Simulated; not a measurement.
Relaxed-ion elastic tensor of TePb (rock salt, Fm-3m) in GPa (Voigt order), plane-wave PAW LDA; density 8.56 g/cm³, 32.47 Å³ per atom.

|  | 1 | 2 | 3 | 4 | 5 | 6 |
|---|---|---|---|---|---|---|
| 1 | 137 | 4.8 | 4.8 | 0.0 | 0.0 | 0.0 |
| 2 | 4.8 | 137 | 4.8 | 0.0 | 0.0 | 0.0 |
| 3 | 4.8 | 4.8 | 137 | 0.0 | 0.0 | 0.0 |
| 4 | 0.0 | 0.0 | 0.0 | 15.8 | 0.0 | 0.0 |
| 5 | 0.0 | 0.0 | 0.0 | 0.0 | 15.8 | 0.0 |
| 6 | 0.0 | 0.0 | 0.0 | 0.0 | 0.0 | 15.8 |

Question: Is the crystal mechanically stable?

Answer: Yes: the smallest eigenvalue of C is 15.8 GPa.

Question: Work out the Voigt, Reuss and Hill averages.

Answer: K_V = 48.9, K_R = 48.9, K_H = 48.9; G_V = 35.9, G_R = 22.7, G_H = 29.3 GPa.

Question: Give Young's modulus, Poisson's ratio, Pugh's ratio and the universal anisotropy index.

Answer: E = 9KG/(3K + G) = 73.2 GPa; ν = 0.25; K/G = 1.67 (near the Pugh limit of 1.75, no verdict); A_U = 5G_V/G_R + K_V/K_R − 6 = 2.92.

Question: Estimate the sound speeds and the Debye temperature.

Answer: v_l = √((K + 4G/3)/ρ) = 3200 m/s, v_t = √(G/ρ) = 1850 m/s, mean 2050 m/s; Θ = (h/k)(3n/4πV)^(1/3) v_m = 192 K.

Question: Give the Zener ratio and Young's modulus along [100], [110] and [111].

Answer: A = 2C44/(C11 − C12) = 0.24; 1/E = S11 − 2(S11 − S12 − S44/2)Γ with Γ = 0, 1/4, 1/3 gives 137, 51.6, 42.7 GPa.

The cell was relaxed with LDA under the symmetry of its start. Spin–orbit coupling is left out wherever it is not named.

Potentials: the earlier of the program's two PAW sets. The files were generated under PBE; for other functionals the program regenerates the frozen cores, and for LDA and PBEsol the local potential too.
